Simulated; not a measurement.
AlN (wurtzite, P6_3mc), the unnamed program at the r²SCAN level (PAW), all energies at zero smearing, with the estimated change up to a 700 eV cutoff added, with one set of potentials and settings (totals compare only within such a set). Cell of 4 atoms (2 Al, 2 N): -1856.976 eV.

```tsv
element	reference phase	E (eV/atom)
Al	Fm-3m, 1 atoms in the cell	-540.4083
N	Pa-3, 8 atoms in the cell	-384.8315
```

Formation energy per atom, worked out: (-1856.976 − 2×(-540.4083) − 2×(-384.8315))/4 = -1.624 eV/atom (-157 kJ per mol of atoms), at 0 K, without zero-point energy or fitted corrections.

Symmetry was held in the r²SCAN relaxation. The references are the lowest solids computed at this level, not always the standard phases (solids in place of the gases).

Potentials: the later of the program's two PAW sets. The files were generated under PBE; for other functionals the program regenerates the frozen cores, and for LDA and PBEsol the local potential too.
